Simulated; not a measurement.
LaN (rock salt, space group No. 225) under volume change, DFT-r²SCAN with PAW potentials, scaled uniformly.

```json
[
 {"V (Å³/atom)": "16.986", "E − E(relaxed) (meV/atom)": "(withheld)", "P (GPa)": "(withheld)"},
 {"V (Å³/atom)": "17.546", "E − E(relaxed) (meV/atom)": "30.8", "P (GPa)": "9.29"},
 {"V (Å³/atom)": "18.105", "E − E(relaxed) (meV/atom)": "7.3", "P (GPa)": "4.28"},
 {"V (Å³/atom)": "18.665", "E − E(relaxed) (meV/atom)": "0.0", "P (GPa)": "0.00"},
 {"V (Å³/atom)": "19.225", "E − E(relaxed) (meV/atom)": "6.5", "P (GPa)": "-3.65"},
 {"V (Å³/atom)": "19.785", "E − E(relaxed) (meV/atom)": "(withheld)", "P (GPa)": "(withheld)"},
 {"V (Å³/atom)": "20.345", "E − E(relaxed) (meV/atom)": "53.4", "P (GPa)": "-9.44"}
]
```

Problem. Fill in the missing entries.

Solution. 
- 19.785, E − E(relaxed) (meV/atom): 24.9
- 19.785, P (GPa): -6.77
- 16.986, E − E(relaxed) (meV/atom): 72.6
- 16.986, P (GPa): 14.65

Problem. What does a third-order Birch–Murnaghan fit give for V₀, B₀ and B′?

Solution. V₀ = 18.67 Å³/atom, B₀ = 130 GPa, B′ = 3.7.

Space group Fm-3m (rock salt). The start of the workflow was typed in or built on a structure type; the Crystallography Open Database files this formula in space group No. 225, but the cells were not matched. Its standing as an ambient phase is unchecked. The cell was relaxed with r²SCAN under the symmetry of its start; whether a distortion lowers the energy is not shown. Spin–orbit coupling is left out wherever it is not named.

Potentials: the later of the program's two PAW sets.
